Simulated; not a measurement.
The relaxed structure here is a generated cell of InSb: the first start was made by a random draw of sites in a space group, and the end was not matched to a known phase here, so it may be hypothetical. Known forms of InSb include space group No. 216.

One stationary structure of InSb. Method: PBE (plane waves to 420 eV, PAW, scalar-relativistic).

```
CELL_PARAMETERS angstrom
      5.23140     3.02035     2.10872
     -5.23140     3.02035     2.10872
      0.00000    -6.04070     2.10872
ATOMIC_POSITIONS crystal
  In 0.00000 0.00000 0.50000
  In 0.50000 0.00000 0.00000
  In 0.00000 0.50000 0.00000
  Sb 0.50000 0.50000 0.00000
  Sb 0.00000 0.50000 0.50000
  Sb 0.50000 0.00000 0.50000
```

Q: Determine the symmetry and give the standard cell with its independent sites.

A: Space group R-3m, hexagonal axes (No. 166); a = 10.4628 Å, b = 10.4628 Å, c = 6.3262 Å, α = 90.00°, β = 90.00°, γ = 120.00°

| atom | site | symmetry | x | y | z |
|---|---|---|---|---|---|
| In | 9d | .2/m | 0.5000 | 0.5000 | 0.5000 |
| Sb | 9e | .2/m | 0.0000 | 0.5000 | 0.0000 |

Q: Give the shortest distances between elements (the closest pairs, up to four, under 3.6 Å).

A: In–Sb 3.16 Å.

* **Volume per atom**: 33.32 Å³
* **Band gap**: no gap (metallic)
* **Density of states at the Fermi level**: about 0.64 states/eV/atom (0.05 eV Fermi–Dirac broadening, 9×9×9 k-mesh)

No spin polarisation in the result.

The run could not lose the symmetry of its start, so the end can be a saddle point.

All atoms sit on sites fixed by symmetry, so only the cell could relax.
